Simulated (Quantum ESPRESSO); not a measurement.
K2LiAlF6, space group Fm-3m (No. 225):

```
CELL_PARAMETERS angstrom
      0.00000     3.98933     3.98933
      3.98933     0.00000     3.98933
      3.98933     3.98933     0.00000
ATOMIC_POSITIONS crystal
  K  0.75000 0.75000 0.75000
  K  0.25000 0.25000 0.25000
  Li 0.50000 0.50000 0.50000
  Al 0.00000 0.00000 0.00000
  F  0.76878 0.23122 0.23122
  F  0.23122 0.76878 0.76878
  F  0.23122 0.76878 0.23122
  F  0.76878 0.23122 0.76878
  F  0.23122 0.23122 0.76878
  F  0.76878 0.76878 0.23122
```
The geometry is a computed Materials Project entry, not a measured one. It is K2LiAlF6 in Fm-3m; whether this form has been observed was not checked. Stability against distortions was not tested.

```tsv
site	Wyckoff letter	site symmetry
K	c	-43m
Li	b	m-3m
Al	a	m-3m
F	e	4mm
```

Cores are frozen. Against all-electron runs on small test molecules, this scheme's |Vzz| missed by −6 to +4 % (−29 % in KF) on F.

Q: Where does symmetry force the field gradient to vanish or to be axial, and what does the PAW reconstruction of the field gradient on a scalar-relativistic PBE ground state (a modified build of Quantum ESPRESSO, JTH datasets) give?

A: 
| site | by symmetry | Vzz (a.u.) | η_Q |
|---|---|---|---|
| K | vanishes (cubic site) | 0 | – |
| Li | vanishes (cubic site) | 0 | – |
| Al | vanishes (cubic site) | 0 | – |
| F | axial, η = 0 (an axis of order 3 or more) | 0.762 | 0.00 |
